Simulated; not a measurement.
TiPbO₃:
```cif
data_O3PbTi
_chemical_formula_sum 'Ti1 Pb1 O3'
_space_group_name_H-M_alt 'P 1'
_space_group_IT_number 1
_cell_length_a 3.96654
_cell_length_b 3.96654
_cell_length_c 3.96654
_cell_angle_alpha 90.000
_cell_angle_beta 90.000
_cell_angle_gamma 90.000
loop_
_space_group_symop_operation_xyz
  'x, y, z'
loop_
_atom_site_label
_atom_site_type_symbol
_atom_site_fract_x
_atom_site_fract_y
_atom_site_fract_z
_atom_site_occupancy
Ti1 Ti 0.50000 0.50000 0.50000 1
Pb1 Pb 0.00000 0.00000 0.00000 1
O1 O 0.50000 0.00000 0.50000 1
O2 O 0.00000 0.50000 0.50000 1
O3 O 0.50000 0.50000 0.00000 1
```

Relaxed with PBE.

Give the optical modes at the zone centre with their infrared and Raman activity from DFPT, plane-wave PAW PBE.

Transverse frequencies, without the LO–TO term; a row sums one degenerate level.

```json
[
 {"ω (cm⁻¹)": "191i", "degeneracy": "3", "IR ((D/Å)²/amu)": "269.56", "Raman (Å⁴/amu)": "0", "activity": "IR", "symmetry": "T1u"},
 {"ω (cm⁻¹)": "83", "degeneracy": "3", "IR ((D/Å)²/amu)": "1.78", "Raman (Å⁴/amu)": "0", "activity": "IR", "symmetry": "T1u"},
 {"ω (cm⁻¹)": "230", "degeneracy": "3", "IR ((D/Å)²/amu)": "0.00", "Raman (Å⁴/amu)": "0", "activity": "silent", "symmetry": "T2u"},
 {"ω (cm⁻¹)": "460", "degeneracy": "3", "IR ((D/Å)²/amu)": "22.23", "Raman (Å⁴/amu)": "0", "activity": "IR", "symmetry": "T1u"}
]
```

How high does the top mode go among those that the LO–TO term moves?

630 cm⁻¹ for q along x.

Space group Pm-3m (cubic perovskite). This is a known high-temperature phase of the composition, computed here at zero pressure and temperature. The cell was relaxed with PBE under the symmetry of its start. At this level the phase is dynamically unstable (imaginary phonons). No spin polarisation was allowed. Spin–orbit coupling is left out wherever it is not named.

Potentials: the later of the program's two PAW sets.
